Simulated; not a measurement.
Consider the following.

Al₃GaN₄:
```yaml
crystal:
  lattice:
    - [3.13003, 0.00000, 0.00000]
    - [-1.56502, 2.71069, 0.00000]
    - [0.00000, 0.00000, 10.08187]
  atoms:
    - { symbol: Ga, position: [0.33333, 0.66667, 0.00566] }
    - { symbol: N, position: [0.33333, 0.66667, 0.20052] }
    - { symbol: Al, position: [0.66667, 0.33333, 0.25788] }
    - { symbol: N, position: [0.66667, 0.33333, 0.44644] }
    - { symbol: Al, position: [0.33333, 0.66667, 0.50476] }
    - { symbol: N, position: [0.33333, 0.66667, 0.69320] }
    - { symbol: Al, position: [0.66667, 0.33333, 0.75127] }
    - { symbol: N, position: [0.66667, 0.33333, 0.93981] }
```

This is the PBEsol-relaxed structure. Cartesian axes are those of the cell as given.

Task: All from the unnamed program at the PBEsol level (PAW), unless another level is named. Estimate the HSE06 gap on the PBEsol cell.

Result: 4.67 eV.

Task: Next, the hole effective mass, band 2 of 2 at the edge?

Result: 0.27 along x, 17 along z (mₑ).

Task: And the valence-band maximum?

Result: at Γ.

Space group P3m1. The start of the workflow was typed in or built on a structure type; neither database checked (COD, Materials Project) lists it. Its standing as an ambient phase is unchecked. The PBEsol relaxation kept the symmetry of its start; whether a distortion lowers the energy is not shown. Spin–orbit coupling is left out wherever it is not named.

Potentials: the earlier of the program's two PAW sets. The files were generated under PBE; for other functionals the program regenerates the frozen cores, and for LDA and PBEsol the local potential too.
